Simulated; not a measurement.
Input file for the program:

Input:
```yaml
crystal:
  lattice:
    - [0.0, 2.6025847304, 2.6025847304]
    - [2.6025847304, 0.0, 2.6025847304]
    - [2.6025847304, 2.6025847304, 0.0]
  atoms:
    - { symbol: Mg, position: [0.0, 0.0, 0.0] }
    - { symbol: S, position: [0.5, 0.5, 0.5] }
kpoints:
  mp_grid: { grid: [9, 9, 9] }
  band_path:
    path:
      - [[0.0, 0.0, 0.0], [0.5, 0.0, 0.5], [0.625, 0.25, 0.625]]  # Γ-X-U
      - [[0.375, 0.375, 0.75], [0.0, 0.0, 0.0], [0.5, 0.5, 0.5], [0.5, 0.25, 0.75], [0.5, 0.0, 0.5]]  # K-Γ-L-W-X
      - [VBM, CBM]
    npoints: 18
hamiltonian:
  xc: r2scan
  pseudopotentials: { paw: { folder: ./paw }, kind: paw }
scf:
  n_extra_bands: 8
  convergence: { dr2_threshold: 0.0000000001 }
  occupations: { method: fixed }
checkpoint: { write: static.run }
output:
  forces: true
  stress: true
  eigenvalues: true
  cutoff_correction: 700 eV
  dos:
    e_range: [-15.0, 12.0]
    de: 0.05
    nscf_kmesh: { grid: [14, 14, 14] }
    projected: { site_lists: { cell: [Mg, S] } }
```

Output (shortened):

```
Pseudopotential: Mg, paw, valence charge 10
Pseudopotential: S, paw, valence charge 6
Functional definition: r2SCAN
Crystal: 2 atoms, lattice volume = 35.257 Å³
Basis set: ecut = 500 eV, 893 PW (Γ), exchange–correlation on 108×108×108 points (64 copies of the dense FFT grid, shifted against one another)
Bands: 16, of which v1, the nominal top of the filled ones, is band 8 counted from 1 (7 counted from 0)
Symmetry: 48 space group operations
Space group: Fm-3m (ITA 225), of the structure as read, at distance tolerance 3.3e-5 Å
k-points: 35 of 729
iter 1 solved again at ethr=2.17e-3 eV; its pass at ethr=3.10e-3 eV (dr2=3.48e-1 eV) is discarded
SCF iter   1: F=—  HF=-2835.301590 eV  |F-HF|=—  |Δ(HF+E_count)|=         —  Δρ=4.06e-2  dr2=3.46e-1  dr2_τ=1.13e-2  ethr=2.17e-3  ⟨swp⟩=1.0  Hψ=3714  notcnv=0  defer=167
preconditioner: auto → none
SCF iter   2: F=—  HF=-2835.512307 eV  |F-HF|=—  |Δ(HF+E_count)|=   2.11e-1  Δρ=1.70e-2  dr2=5.98e-2  dr2_τ=2.75e-3  ethr=2.16e-3  ⟨swp⟩=2.0  Hψ=805  notcnv=0  defer=191
SCF iter   3: F=—  HF=-2835.567748 eV  |F-HF|=—  |Δ(HF+E_count)|=   5.54e-2  Δρ=3.16e-3  dr2=2.01e-3  dr2_τ=1.12e-4  ethr=3.74e-4  ⟨swp⟩=3.0  Hψ=801  notcnv=0  defer=203
SCF iter   4: F=—  HF=-2835.569872 eV  |F-HF|=—  |Δ(HF+E_count)|=   2.12e-3  Δρ=1.61e-4  dr2=5.26e-6  dr2_τ=9.78e-7  ethr=1.26e-5  ⟨swp⟩=2.6  Hψ=701  notcnv=0  defer=205
SCF iter   5: F=—  HF=-2835.569873 eV  |F-HF|=—  |Δ(HF+E_count)|=   1.28e-6  Δρ=4.12e-5  dr2=9.01e-7  dr2_τ=8.99e-8  ethr=3.29e-8  ⟨swp⟩=2.9  Hψ=737  notcnv=0  defer=186
SCF iter   6: F=—  HF=-2835.569872 eV  |F-HF|=—  |Δ(HF+E_count)|=   5.63e-7  Δρ=8.77e-6  dr2=2.27e-8  dr2_τ=2.11e-9  ethr=5.63e-9  ⟨swp⟩=2.0  Hψ=647  notcnv=0  defer=96
SCF iter   7: F=—  HF=-2835.569872 eV  |F-HF|=—  |Δ(HF+E_count)|=   1.46e-8  Δρ=1.19e-6  dr2=2.28e-10  dr2_τ=3.90e-11  ethr=1.42e-10  ⟨swp⟩=2.0  Hψ=614  notcnv=0  defer=96
SCF iter   8: F=-2835.569872 eV  HF=-2835.569872 eV  |F-HF|=3.18e-12  |Δ(HF+E_count)|=  4.18e-10  Δρ=1.58e-7  dr2=3.87e-12  dr2_τ=2.70e-13  ethr=1.00e-12  ⟨swp⟩=11.6  Hψ=3443  notcnv=0
SCF 1 converged in 8 iterations: F = -2835.569872 eV  dr2 = 3.87e-12
NSCF: frozen V_eff on 16 k-points
NSCF: frozen V_eff on 16 k-points
NSCF: frozen V_eff on 16 k-points
NSCF: frozen V_eff on 5 k-points
NSCF: frozen V_eff on 5 k-points
NSCF: frozen V_eff on 11 k-points
NSCF: frozen V_eff on 9 k-points
NSCF: frozen V_eff on 5 k-points
NSCF: frozen V_eff on 9 k-points
NSCF: frozen V_eff on 4 k-points
NSCF: frozen V_eff on 6 k-points
NSCF: frozen V_eff on 4 k-points
NSCF: frozen V_eff on 6 k-points
NSCF: frozen V_eff on 4 k-points
NSCF: frozen V_eff on 129 k-points
NSCF: frozen V_eff on 104 k-points
SCF converged after 8 iterations
Free energy (F): -2835.569872 eV
Harris-Foulkes:  -2835.569872 eV  (|F-HF|=3.18e-12)
Internal energy: -2835.569872 eV  (E = F + TS)
E sigma→0 (E₀):  -2835.569872 eV
Estimated correction to a cutoff of 700 eV: -0.002397 eV
Fermi energy:    6.120756 eV
--- Per-component energies (eV) ---
  E_band       = -349.877654
  E_kinetic    = 178.073425
  E_local      = -1766.227479  (includes V_loc(G=0)·N_el)
  E_nonlocal   = 229.237529
  E_hartree    = 600.121303
  E_xc         = -110.804087
  E_vxc        = -127.371046  (∫ρ·V_xc dr)
  E_paw        = -922.469412  (= ΣΔE_a)
  E_vpaw       = -70.299139  (= ΣTr[D̂ρ^β])
  E_aug_tail   = -0.000020  (compensation charges beyond the density's cutoff)
  E_vtau       = 6.466410  (kinetic-family band-sum trace: ∫τ·v_τ [+ j·A + Jᵃ·Aᵃ] dr)
  E_ewald      = -1043.365156
  E_core_change = -0.135975  (= ΣΔE_core)
  E_smearing   =  0.000000  (= −TS)
  E_closure    = 0.000000  (closes the sum)
  Σ components = -2835.569872   (vs F -2835.569872, Δ=0.00e0)
  [band-id]    e_kinetic+e_local+e_nonlocal+2·e_hartree+e_vxc+e_vpaw+e_augmentation_tail+e_vtau = -349.877715   (vs E_band -349.877654, Δ=-6.15e-5)
--- Forces (eV/Å), atoms counted from 1 ---
  atom   1  Mg     0.00000000     0.00000000     0.00000000
  atom   2  S      0.00000000     0.00000000     0.00000000
  max |Σ_I F_I| component: 0.0 eV/Å
--- Stress (GPa, compression-positive) ---
       -0.002725       0.000000       0.000000
        0.000000      -0.002725       0.000000
        0.000000       0.000000      -0.002725
  P = ⅓ Tr σ = -0.0027 GPa (-0.027 kbar)
--- Band table (eV; the first three rows and the last of 35) ---
  k-point 0: bands = ["-71.4217", "-36.5188", "-36.5188", "-36.5188", "-7.0553", "6.1208", "6.1208", "6.1208", "10.7630", "14.6029", "14.6029", "14.6029", "16.9533", "16.9533", "19.6543", "20.5148"]
  k-point 1: bands = ["-71.4217", "-36.5195", "-36.5189", "-36.5189", "-6.9314", "5.2927", "6.0359", "6.0359", "11.4015", "14.3610", "14.8285", "14.8285", "16.4693", "16.4693", "20.0241", "20.9204"]
  k-point 2: bands = ["-71.4216", "-36.5215", "-36.5191", "-36.5191", "-6.5885", "3.7252", "5.8381", "5.8381", "11.8729", "14.6807", "14.6807", "14.8839", "16.7041", "16.7041", "19.3053", "23.5613"]
  k-point 34: bands = ["-71.4214", "-36.5233", "-36.5225", "-36.5211", "-5.3304", "2.5420", "3.1064", "4.0156", "11.9697", "14.1133", "14.5174", "15.9653", "20.7171", "21.0461", "23.2208", "23.3551"]
```

Cost: around 13 core-seconds (rough) on shared cores.

The cell was relaxed with r²SCAN under the symmetry of its start.

Potentials: the earlier of the program's two PAW sets. The files were generated under PBE; for other functionals the program regenerates the frozen cores, and for LDA and PBEsol the local potential too.

The program is a plane-wave DFT code.
